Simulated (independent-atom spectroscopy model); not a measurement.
# Angle-resolved photoemission from 3.9 nm B₄C on GaN

Model calculation of the angle-resolved photoelectron peak ratio of a uniform film on a substrate, with effective attenuation lengths from TPP-2M inelastic mean free paths (nominal band gaps) corrected for elastic scattering by the single-scattering albedo, Dirac-Hartree-Slater cross sections, magic-angle geometry in the dipole approximation. Angles are from the surface normal. Film B₄C (2.3 g/cm³) on GaN (6.15 g/cm³), photon energy 1486.7 eV, peaks B 1s (film) and Ga 2p3/2 (substrate).

Attenuation lengths: 2.96 nm for the film peak in the film, 1.06 nm for the substrate peak in the film and 0.707 nm in the substrate.

The ratio is R = R∞·[1 − exp(−d/(L_f cos θ))]/exp(−d/(L_s cos θ)), with L_f and L_s the first two lengths and R∞ = 0.2145 the ratio of the bulk signals, which holds the third.

```csv
emission angle (°),film/substrate ratio
0,6.32
10,6.74
20,8.25
30,12.0
40,21.9
45,33.7
50,58.6
55,121
```
